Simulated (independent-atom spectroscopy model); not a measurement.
Model calculation of the angle-resolved photoelectron peak ratio of a uniform film on a substrate, with effective attenuation lengths from TPP-2M inelastic mean free paths (nominal band gaps) corrected for elastic scattering by the single-scattering albedo, Dirac-Hartree-Slater cross sections, magic-angle geometry in the dipole approximation. Angles are from the surface normal. Film Al₂O₃ (3.79 g/cm³) on InP (4.81 g/cm³), photon energy 1253.6 eV, peaks O 1s (film) and In 3d5/2 (substrate).

Attenuation lengths: 1.64 nm for the film peak in the film, 1.81 nm for the substrate peak in the film and 1.61 nm in the substrate.

**Question.** The model is R = R∞·[1 − exp(−d/(L_f cos θ))]/exp(−d/(L_s cos θ)), with L_f and L_s the lengths of the film and substrate peaks in the film, and R∞ = 0.7575 the ratio of the two bulk signals. How thick is the film?

```
emission angle (°)  film/substrate ratio
                 0                  1.36
                10                  1.39
                20                  1.50
                30                  1.71
                40                  2.10
                45                  2.43
                50                  2.90
                55                  3.64
```

**Answer.** d = 1.8 nm. At normal emission 1 − exp(−d/L_f) = 0.666 and exp(−d/L_s) = 0.371, which gives R ≈ 1.36.
